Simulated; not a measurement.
Pressure against volume in Ge3B2C3

It was reached by relaxing an invented guess, and it needn't be the stable form of this composition.

Computed with DFT PBE, scalar-relativistic, plane waves, PAW. The final run on the 8-atom cell used 420 eV, a Γ-centred 8×8×6 mesh, 0.10 eV smearing and no spin polarisation.

```yaml
crystal:
  lattice:
    - [4.26536, -2.44788, 0.00000]
    - [4.26536, 2.44788, 0.00000]
    - [-2.58074, 0.00000, 5.34630]
  atoms:
    - { symbol: Ge, position: [0.87286, 0.77320, 0.96017] }
    - { symbol: Ge, position: [0.73301, 0.26699, 0.50000] }
    - { symbol: Ge, position: [0.22680, 0.12714, 0.03983] }
    - { symbol: B, position: [0.39999, 0.93291, 0.49992] }
    - { symbol: B, position: [0.06709, 0.60001, 0.50008] }
    - { symbol: C, position: [0.11319, 0.88681, 0.50000] }
    - { symbol: C, position: [0.75253, 0.66389, 0.56050] }
    - { symbol: C, position: [0.33611, 0.24747, 0.43950] }
```

The cell was set to several volumes, with shape and atoms relaxed at each where symmetry leaves them free. Pressure is positive in compression, and energies count from the lowest row. No row has a gap on its mesh.

```tsv
row	V (Å³/atom)	P (GPa)	ΔE (meV/atom)
1	12.281	9.24	42.1
2	12.699	6.25	22.2
3	13.118	?	?
4	13.537	1.83	2.3
5	13.955	0.00	0.0
6	14.374	-1.64	2.1
7	14.793	-3.19	8.3
8	15.351	-5.10	22.7
```

Question: Find B = −V·ΔP/ΔV from rows 4 and 6 and from rows 1 and 2, and from the two its slope B′ and its value B0 at zero pressure.

Answer: Rows 4 and 6 give −(13.537 + 14.374)/2 × (-1.64 − (1.83))/(14.374 − 13.537) = 57.9 GPa at a mean pressure of 0.10 GPa. Rows 1 and 2 give −(12.281 + 12.699)/2 × (6.25 − (9.24))/(12.699 − 12.281) = 89.3 GPa at a mean pressure of 7.75 GPa. So B′ = (89.3 − 57.9)/(7.75 − (0.10)) = 4.10 and B0 = 57.9 − 4.10 × (0.10) = 57.5 GPa. A third-order Birch–Murnaghan fit to all the energies gives B0 = 58.1 GPa and B′ = 2.9.

Question: Estimate the pressure and energy of row 3.

Answer: From row 5, V0 = 13.955 × (1 + (0.00)/57.5) = 13.955 Å³/atom. Murnaghan's form P = (B0/B′)·[(V0/V)^B′ − 1] gives (57.5/4.10) × [(13.955/13.118)^4.10 − 1] = 4.05 GPa; the computed pressure is 3.81 GPa, so the estimate is off by +0.24 GPa. The work of compression from row 4, with the mean of the two pressures, gives ΔE = 2.3 + (4.05 + 1.83)/2 × (13.537 − 13.118)/160.2 × 1000 = 10.0 meV/atom (1 eV/Å³ = 160.2 GPa); the computed value is 9.3 meV/atom.

All volumes keep the k mesh of the relaxed cell. A later test with randomly moved atoms came back to the same energy, though modes that don't fit the test's cell weren't probed.

Timing: 9 of the runs behind this (inputs of 8 atoms; 1 unconverged or failed) lasted 2.8 to 4.1 min of wall time each (median 3.5 min), on one thread of Intel Xeon Platinum 8488C (Sapphire Rapids). Among them: PBE cell relaxation, 2.8 min; PBE fixed-volume relaxation (7 runs), 3.3 to 4.1 min each. Launch command: `dft run input.yaml --threads 1 --pin off --max-ram 2560MiB --backend cpu --events-out ev --progress --plain --runs-dir out`. This isn't a like-for-like benchmark. The hosts were shared with other jobs. The program was a development build.
